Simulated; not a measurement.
A plane-wave DFT run (scalar-relativistic PAW potentials unless the input names others): input and command.

```yaml
crystal:
  lattice:
    - [0.0, 0.0, 5.5730455765]
    - [-4.0937854487, 4.1921927623, 0.0]
    - [-4.0937854487, -4.1921927623, 0.0]
  atoms:
    - { symbol: Al, position: [0.5555391708, 0.4392536617, 0.0607463383] }
    - { symbol: Al, position: [0.5555391708, 0.0607463383, 0.4392536617] }
    - { symbol: Ga, position: [-0.0413564936, 0.0259051488, 0.0259051488] }
    - { symbol: Ga, position: [-0.0413564936, 0.4740948512, 0.4740948512] }
    - { symbol: "N", position: [0.7567914521, 0.25, 0.25] }
    - { symbol: Sb, position: [0.694019097, 0.75, 0.75] }
    - { symbol: Sb, position: [0.2604120482, 0.25, 0.75] }
    - { symbol: Sb, position: [0.2604120482, 0.75, 0.25] }
basis:
  ecutwfc: 420
kpoints:
  mp_grid: { grid: [8, 8, 8] }
hamiltonian:
  xc: pbe
scf:
  occupations: { method: gaussian, width: 0.01 }
  max_iter: 2
output:
  forces: true
  eigenvalues: true
  stress: true
```

```bash
dft run input.yaml --threads 1 --pin off --max-ram 2560MiB --backend cpu --events-out ev --progress --plain --runs-dir out
```

Abridged log:
```
Basis set: ecut = 420 eV, 3749 PW (Γ), exchange–correlation on 80×80×80 points (8 copies of the dense FFT grid, shifted against one another)
Bands: 50, of which v1, the nominal top of the filled ones, is band 41 counted from 1 (40 counted from 0)
Symmetry: 4 space group operations
k-points: 105 of 512 (time reversal used)
SCF iter   1: F=—  HF=-28478.907316 eV  |F-HF|=—  |Δ(HF+E_count)|=         —  Δρ=3.02e-3  dr2=2.87e-2  ethr=1.77e-3  ⟨swp⟩=6.6  Hψ=51923  notcnv=0
SCF iter   2: F=—  HF=-28478.904387 eV  |F-HF|=—  |Δ(HF+E_count)|=   2.93e-3  Δρ=1.45e-3  dr2=6.47e-3  ethr=3.50e-5  ⟨swp⟩=6.0  Hψ=28795  notcnv=0
```

Question: What is wrong with this input?

Answer: The fault is too few SCF iterations (scf.max_iter: not typed → 2, the first being the value of the sound run). Setting it back cures it. The log, from which this was withheld above, says: «Error: did not converge after 2 iterations: dr2 = 6.47e-3 (threshold 1.00e-7), under the density mixer `msr1`, which `scf.mixing.algorithm: auto` chose by the deck's other keys (type `scf.mixing.algorithm: msr1` to keep it); raise `scf.max_iter`, which need not help a stalled SCF, or adjust the mixing (`scf.mixing`) or, under a smearing, its width (`scf.occupations.width` …» The run stopped without converging. A reference run on usual settings, whose relaxation ended at this geometry, converged, and the end of its own relaxation has pressure -0.01 GPa, largest force 0.014 eV/Å, no gap on the mesh.

It took 33 s on 1 thread of Intel(R) Xeon(R) 6975P-C (Granite Rapids) (shared host), peak memory 0.87 GiB.